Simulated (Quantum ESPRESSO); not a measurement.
```yaml
crystal:
  lattice:
    - [6.24137, 0.00000, 0.00000]
    - [-3.12068, 5.40518, 0.00000]
    - [0.00000, 0.00000, 5.10408]
  atoms:
    - { symbol: Cs, position: [0.66667, 0.33333, 0.69591] }
    - { symbol: Cs, position: [0.33333, 0.66667, 0.30409] }
    - { symbol: Sn, position: [0.00000, 0.00000, 0.00000] }
    - { symbol: F, position: [0.84646, 0.15354, 0.21752] }
    - { symbol: F, position: [0.15354, 0.84646, 0.78248] }
    - { symbol: F, position: [0.84646, 0.69291, 0.21752] }
    - { symbol: F, position: [0.15354, 0.30709, 0.78248] }
    - { symbol: F, position: [0.30709, 0.15354, 0.21752] }
    - { symbol: F, position: [0.69291, 0.84646, 0.78248] }
```
The cell was made here from a computed Materials Project entry: strained by +2 % along the unique axis and by -1 % across it, atoms relaxed (PBE without dispersion, pw.x of a modified build of Quantum ESPRESSO, symmetry kept). The parent is Cs2SnF6 in P-3m1; whether this form has been observed was not checked. Stability against distortions was not tested.

A lattice sum over point charges, one formal value an element (Cs +1, Sn +4, F -1), with no Sternheimer factor, costs far less than a self-consistent run. Taken along the main axis of each site's self-consistent tensor, it gives:

| site | V along that axis, point charges (a.u.) |
|---|---|
| Cs (atoms 1, 2) | -0.005 |
| Sn (atom 3) | 0.003 |
| F (atoms 4, 5, 6, 7, 8, 9) | 0.127 |

Problem. How do the values of PBE PAW (JTH datasets; density from pw.x of Quantum ESPRESSO, gradients reconstructed from it by a script) compare?

Solution. 
| site | Vzz, PAW (a.u.) | PAW over point charges |
|---|---|---|
| Cs | 0.069 | -15 |
| Sn | 0.242 | 71 |
| F | 1.210 | 9.5 |
Along that axis the sign differs on Cs.  Cores are frozen. Against all-electron runs on small test molecules, this scheme's |Vzz| missed by −6 to +4 % (−29 % in KF) on F. Cs, Sn had no test against all-electron runs. Spin–orbit coupling is left out, a limit on Cs, Sn.
